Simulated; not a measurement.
Input:

Relaxed FeS2 (marcasite type, space group Pnnm):

```xyz
6
Lattice="4.4388 0.0000 0.0000 0.0000 5.4094 0.0000 0.0000 0.0000 3.3897" Properties=species:S:1:pos:R:3 pbc="T T T"
Fe     0.0000     0.0000     0.0000
Fe     2.2194     2.7047     1.6948
S      0.9156     2.0295     0.0000
S      3.1351     0.6753     1.6948
S      1.3038     4.7342     1.6948
S      3.5232     3.3800     0.0000
```

In each cell atom 3 (S, nearest neighbour Fe at 2.226 Å; its periodic images, 3.4 Å or more away, move with it) moves by s·(-0.411, -0.912, 0.000) (towards the nearest neighbour), the rest being held.

All values below come from PBE (plane waves to 420 eV, PAW, scalar-relativistic). k mesh 6×5×8 (Γ-centred), Fermi-Dirac smearing 0.05 eV. The energy includes the smearing's −TS. Left out: 1 of 11 points, with atoms too close for the PAW data. FeS2 is run without spin polarisation. FeS2 was relaxed with its symmetry unable to fall. Relaxed FeS2 has the space group of a phase filed in the COD or a table of measured cells, and wasn't matched to it further. The zero of ΔE is the undisplaced structure.

The scan covers s from -0.450 to 0.360 Å in 10 points.

Problem. Is this a single well or a double well?

Solution. A single well with its minimum at or next to zero displacement.

Problem. Is the energy the same for displacements of ±0.360 Å, and if not, which side lies higher?

Solution. Not even: the positive side lies higher at ±0.360 Å. With its periodic images moving along, the atom's site symmetry in this cell is m.

Problem. What is the energy change at s = 0.360 Å?

Solution. 1314 meV/cell.

Problem. What force acts on the atom along the line at s = -0.450 Å?

Solution. 6.01 eV/Å.

Problem. What is the force constant k = d²E/ds² of this move at s = 0?

Solution. 15.7 eV/Å².

(A displaced cell: forces are minus the slopes of the energy, force constants its curvatures, and phonons follow from these.)
